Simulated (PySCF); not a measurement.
## ClFSi (SMILES F[Si]Cl): values from several kinds of calculation

| quantity | value | level | conditions |
|---|---|---|---|
| dipole moment | 1.04 D | PBE0/def2-TZVPD, PySCF | [1] |
| dipole moment | 1.06 D | ωB97X/def2-TZVPD, PySCF | [1] |
| highest occupied level | -8.04 eV | PBE0/def2-TZVPD, PySCF | [1] |
| highest occupied level | -10.32 eV | ωB97X/def2-TZVPD, PySCF | [1] |
| mean static polarisability | 43.6 bohr³ | PBE0/def2-TZVPD, PySCF | [1] |
| mean static polarisability | 43.5 bohr³ | ωB97X/def2-TZVPD, PySCF | [1] |
| orbital gap | 5.44 eV | PBE0/def2-TZVPD, PySCF | [1] |
| orbital gap | 9.84 eV | ωB97X/def2-TZVPD, PySCF | [1] |

[1] gas phase, geometry PBE0-D3(BJ)/def2-TZVP.

Each value carries the errors of the level beside it; levels differ from row to row.
